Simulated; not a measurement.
**Convex hull of W–Au–S**

All numbers below come from an electronic-structure code, DFT PBE, scalar-relativistic, plane waves, PAW. Settings: cutoff 420 eV, Γ-centred meshes spaced at most about 0.3 Å⁻¹, and about 0.25 Å⁻¹ or finer for metals (2π included), Gaussian smearing. No spin polarisation.

Formation energies are uncorrected and refer to the elements' standard structures at the same level.

Temperature and zero-point effects are left out. No dispersion correction is applied, so the spacing and binding between layers, chains or molecules are poorly described (W2S3 R-3m, WS2 P6_3/mmc, AuS2 Pnnm, WS3 P6_3). These runs have no spin–orbit coupling, which can matter for Au and W. Kohn–Sham gaps at this level usually fall short of measured ones. In Au3S Pm-3m, Au3S4 Pm-3m an odd number of electrons in the primitive cell allows no gap without spin; a larger cell or a magnetic state could open one. A magnetic state wasn't ruled out in cells without spin, among them Au3S Pm-3m, Au3S4 Pm-3m. The reference form of S is held partly by dispersion forces, which this level lacks.

Database cells and invented structures were relaxed alike (other known phases may be missing); the table has the lowest at each composition (cells that fell apart into unbonded atoms are left out). The lowest database cells of Au (-0.003) and S (-0.001) lie slightly below the reference, and the hull starts from those values.

```csv
phase,lowest structure,reached from,V (Å³/atom),ΔE_f (eV/atom),above hull (eV/atom),gap on mesh (eV)
W3Au,Pm-3m (No. 221),Cu3Au (L1_2) type (Pm-3m),16.2,0.300,0.301,0.00
W2Au,P6/mmm (No. 191),ThCu2 type (P6/mmm),16.9,0.535,0.536,0.00
WAu,Pmma (No. 51),"a relaxed cell, shaken at random and relaxed again",16.6,0.390,0.391,0.00
WAu2,Fm-3m (No. 225),fluorite type (Fm-3m),20.3,0.871,0.873,0.00
WAu3,Pm-3m (No. 221),Cu3Au (L1_2) type (Pm-3m),17.5,0.695,0.697,0.00
W3S,P6_3/mmc (No. 194),Na3As type (P6_3/mmc),15.8,0.736,1.048,0.00
Au3S,Pm-3m (No. 221),Cu3Au (L1_2) type (Pm-3m),17.9,0.329,0.401,0.00
W2S,P6_3/mmc (No. 194),2H molybdenite type (P6_3/mmc),15.0,-0.098,0.319,0.00
Au2S,Pn-3m (No. 224),a cell as deposited in COD,25.2,-0.095,0.000,1.98
W3S2,R-3m (No. 166),tetradymite type (R-3m),16.6,0.231,0.731,0.00
WS,R3m (No. 160),"a relaxed cell, shaken at random and relaxed again",16.1,-0.213,0.412,0.00
AuS,Pnma (No. 62),GeS type (Pnma),20.8,0.021,0.093,0.00
Au3S4,Pm-3m (No. 221),W3N4 type (Pm-3m),19.5,0.345,0.406,0.00
W2S3,R-3m (No. 166),tetradymite type (R-3m),19.0,-0.319,0.430,0.00
Au2S3,Fmm2 (No. 42),random cell,26.6,0.011,0.069,0.88
WS2,P6_3/mmc (No. 194),a Materials Project cell,21.8,-0.833,0.000,1.63
AuS2,Pnnm (No. 58),CaCl2 type (Pnnm),23.7,0.065,0.113,0.00
WS3,P6_3 (No. 173),"a relaxed cell, shaken at random and relaxed again",31.1,-0.372,0.253,0.82
AuS3,P6_3/mmc (No. 194),Na3As type (P6_3/mmc),21.5,0.496,0.532,0.00
WAu2S6,Fm-3m (No. 225),Rb2TeCl6 type (Fm-3m),19.5,0.623,0.933,0.00
```

On the hull of the phases computed: Au2S, WS2. The deepest is WS2 at -0.833 eV/atom.

Au2S3 in this cell would release 69 meV/atom by parting into 40.0 % S + 60.0 % Au2S (shares of atoms). AuS in this cell would release 93 meV/atom by parting into 25.0 % S + 75.0 % Au2S (shares of atoms). AuS2 in this cell would release 113 meV/atom by parting into 50.0 % S + 50.0 % Au2S (shares of atoms). Some types were kept out of the candidates beforehand, so the set may lack a known form.
